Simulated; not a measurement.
hypothetical Pd (diamond)

```xyz
2
Lattice="0.0000 2.9046 2.9046 2.9046 0.0000 2.9046 2.9046 2.9046 0.0000" Properties=species:S:1:pos:R:3 pbc="T T T"
Pd     4.3569     4.3569     4.3569
Pd     2.9046     2.9046     2.9046
```

This relaxed cell (volume V₀) is scaled evenly in all directions, its shape held. Symmetry pins the atoms to their sites.

Computed with PBE (plane waves to 420 eV, PAW, scalar-relativistic). k mesh 14×14×14 (Γ-centred), Fermi-Dirac smearing 0.05 eV. Energies are smeared free energies. Pd is run without spin polarisation. Pd was placed on the diamond prototype; in this space group it isn't among the measured cells at hand, so it is a hypothetical phase, unless it forms under other conditions; the measured ambient cells at hand have space group No. 225. Pd was relaxed with its symmetry unable to fall. The zero of ΔE is the relaxed starting cell.

Task: Estimate the ΔE (meV/atom) for V/V₀ = 0.940, 0.952, 0.988, 1.024, 1.036, 1.048.

Result: 
```
V/V₀   ΔE (meV/atom)
-----  -------------
0.940             21
0.952             13
0.988              1
1.024              3
1.036              6
1.048             11
```

(Under strain, the slope of the energy per volume gives the stress and its curvature an elastic modulus.)
